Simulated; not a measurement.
hypothetical WGe$_{2}$ (fluorite type, space group Fm-3m)

```xyz
6
Lattice="0.0000 6.0484 6.0484 3.0242 0.0000 3.0242 3.0242 3.0242 0.0000" Properties=species:S:1:pos:R:3 pbc="T T T"
W      0.0000     0.0000     0.0000
W      3.0242     3.0242     6.0484
Ge     1.5121     1.5121     1.5121
Ge     1.5121     4.5363     4.5363
Ge     4.5363     4.5363     4.5363
Ge     4.5363     7.5605     7.5605
```

The atoms are displaced by Q × the pattern below (from a DFPT mode at L = (0.5, 0.0, 0.0), largest move 1; Q in Å), at fixed cell. (q is in reciprocal vectors of the primitive cell; the cell shown is doubled to hold the pattern.)

| atom | x | y | z |
|---|---|---|---|
| W1 | -0.533 | 0.533 | 0.533 |
| W2 | 0.533 | -0.533 | -0.533 |
| Ge3 | 0.577 | -0.577 | -0.577 |
| Ge4 | -0.577 | 0.577 | 0.577 |
| Ge5 | -0.577 | 0.577 | 0.577 |
| Ge6 | 0.577 | -0.577 | -0.577 |

Method: PBEsol (plane waves to 420 eV, PAW, scalar-relativistic). k mesh 13×13×13 (Γ-centred), Fermi-Dirac smearing 0.05 eV. E stands for the smeared free energy. With partly filled bands, energies and forces of such displacements shift with the k mesh and the smearing. Spin-orbit coupling is left out, though W is heavy. WGe2 is run without spin polarisation. WGe2 was placed on the fluorite prototype; in this space group it isn't among the measured cells at hand, so it is a hypothetical phase, unless it forms under other conditions. WGe2 was relaxed with its symmetry unable to fall. The zero of ΔE is the undisplaced structure. The last digit holds for this mesh only.

```json
[
 {"Q (Å)": "-0.660", "ΔE (meV/cell)": "305.7"},
 {"Q (Å)": "-0.550", "ΔE (meV/cell)": "-185.6"},
 {"Q (Å)": "-0.440", "ΔE (meV/cell)": "-557.4"},
 {"Q (Å)": "-0.330", "ΔE (meV/cell)": "-641.3"},
 {"Q (Å)": "-0.220", "ΔE (meV/cell)": "-413.3"},
 {"Q (Å)": "-0.110", "ΔE (meV/cell)": "withheld"},
 {"Q (Å)": "0.000", "ΔE (meV/cell)": "0.0"},
 {"Q (Å)": "0.110", "ΔE (meV/cell)": "withheld"},
 {"Q (Å)": "0.220", "ΔE (meV/cell)": "-413.3"},
 {"Q (Å)": "0.330", "ΔE (meV/cell)": "-641.3"},
 {"Q (Å)": "0.440", "ΔE (meV/cell)": "-557.4"},
 {"Q (Å)": "0.550", "ΔE (meV/cell)": "-185.6"},
 {"Q (Å)": "0.660", "ΔE (meV/cell)": "305.7"}
]
```

**Question.** Fit an even polynomial form (powers 2, 4, 6) to the given rows and predict ΔE at Q = 0.110.

**Answer.** Least squares on the 11 given rows: ΔE = (-10520)·Q² + (49180)·Q⁴ + (-53820)·Q⁶, in meV/cell with Q in Å; root-mean-square residual 14.65 meV/cell. At 0.110 the fit gives -120.2 meV/cell; the calculation gives -119.4 meV/cell, so the interpolation is off by -0.8 (-0.7 %). The quadratic term alone would give -127.3 meV/cell: it is negative, as the undisplaced cell is unstable along this move.

(For displaced atoms, the force is minus the slope of the energy, and its curvature is a force constant, which sets phonon frequencies.)
